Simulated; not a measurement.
The start is a generated cell, AlCu built in the AFLOW prototype AB_oP8_62_c_c (B29, as in SnS). The structure is fully relaxed (lattice and positions, P = 0) with PBEsol (plane waves to 420 eV, PAW, scalar-relativistic). First-step values are on the input's coarse k-mesh.

Input (later rounds restart from its end on a renewed k-mesh):
Input:
```yaml
crystal:
  lattice:
    - [9.2486304, 0, 0]
    - [0, 3.2941007, 0]
    - [0, 0, 3.5811557]
  atoms:
    - { symbol: Al, position: [0.61937, 0.25, 0.3806] }
    - { symbol: Al, position: [0.11937, 0.25, 0.1194] }
    - { symbol: Al, position: [0.38063, 0.75, 0.6194] }
    - { symbol: Al, position: [0.88063, 0.75, 0.8806] }
    - { symbol: Cu, position: [0.3507, 0.25, 0.0201] }
    - { symbol: Cu, position: [0.8507, 0.25, 0.4799] }
    - { symbol: Cu, position: [0.6493, 0.75, 0.9799] }
    - { symbol: Cu, position: [0.1493, 0.75, 0.5201] }
basis: { ecutwfc: 420, ecutrho_ratio: 4, xc_grid: 2, fft_grid_basis: typed }
kpoints: { mp_grid: { grid: [4, 10, 9] } }
hamiltonian:
  xc: pbesol
  dispersion: none
  pseudopotentials: { kind: paw }
scf: { occupations: { method: fermi_dirac, width: 0.05 } }
relax: { f_tol: 0.01, max_steps: 100, cell: { stress_tol: 0.02 } }
output: { forces: true, stress: true }
```

**Question.** What pressure does the first self-consistent step give?

**Answer.** +19.8 GPa (positive: the cell is compressed).

**Question.** How much energy is released per atom?

**Answer.** 0.74 eV/atom.

**Question.** How does the volume per atom move from start to end?

**Answer.** -2.5 %, from 13.64 to 13.30 Å³/atom.

**Question.** Give the final cell and atomic positions.

**Answer.** 
Space group Cmcm (No. 63); a = 2.8394 Å, b = 9.3924 Å, c = 3.9906 Å, α = β = γ = 90.00°

```
atom  site  symmetry       x       y       z
----  ----  --------  ------  ------  ------
Al      4c       m2m  0.0000  0.1585  0.7500
Cu      4c       m2m  0.0000  0.5759  0.2500
```
(The calculation used a cell of 4 atoms; values per cell refer to that cell.)

Final values are on a 17×17×12 k-mesh of the relaxed cell. No spin polarisation in the result.

The run could not lose the symmetry of its start, so the end can be a saddle point.

The relaxed structure here is a generated cell of AlCu: the first start was made by placing the elements on the sites of a structure type, and the end was not matched to a known phase here, so it may be hypothetical.
